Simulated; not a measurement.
An input:

Input:
```yaml
crystal:
  lattice:
    - [3.6860881996, 0.0, 0.0]
    - [-1.8430440998, 3.1922460214, 0.0]
    - [0.0, 0.0, 5.6931118672]
  atoms:
    - { symbol: Y, position: [0.3333333333, 0.6666666667, 0.75] }
    - { symbol: Y, position: [0.6666666667, 0.3333333333, 0.25] }
kpoints:
  mp_grid: { grid: [13, 13, 7] }
  band_path:
    path:
      - [[0.0, 0.0, 0.0], [0.5, 0.0, 0.0], [0.3333333333, 0.3333333333, 0.0], [0.0, 0.0, 0.0], [0.0, 0.0, 0.5], [0.5, 0.0, 0.5], [0.3333333333, 0.3333333333, 0.5], [0.0, 0.0, 0.5]]  # Γ-M-K-Γ-A-L-H-A
      - [[0.5, 0.0, 0.5], [0.5, 0.0, 0.0]]  # L-M
      - [[0.3333333333, 0.3333333333, 0.5], [0.3333333333, 0.3333333333, 0.0]]  # H-K
    npoints: 12
hamiltonian:
  xc: r2scan
  pseudopotentials: { paw: { folder: ./paw }, kind: paw }
scf:
  n_extra_bands: 8
  convergence: { dr2_threshold: 0.0000000001 }
  occupations: { method: gaussian, width: 0.1 }
checkpoint: { write: metal.run }
output:
  forces: true
  stress: true
  eigenvalues: true
  cutoff_correction: 700 eV
  dos:
    e_range: [-15.0, 12.0]
    de: 0.05
    nscf_kmesh: { grid: [19, 19, 11] }
    projected: { site_lists: { cell: [Y] } }
```

Q: How many symmetry operations and irreducible k-points will the run report?

A: 24 operations, 84 of 1183 k-points.

Q: With a cutoff of 500 eV, how many plane waves at Γ?

A: 1725.

It took roughly 28 core-seconds on shared server cores.

Space group P6_3/mmc (hcp (Mg type)). The r²SCAN relaxation kept the symmetry of its start. The run is not spin-polarised.

Potentials: the earlier of the program's two PAW sets. The files were generated under PBE; for other functionals the program regenerates the frozen cores, and for LDA and PBEsol the local potential too.

The program is a plane-wave DFT code.
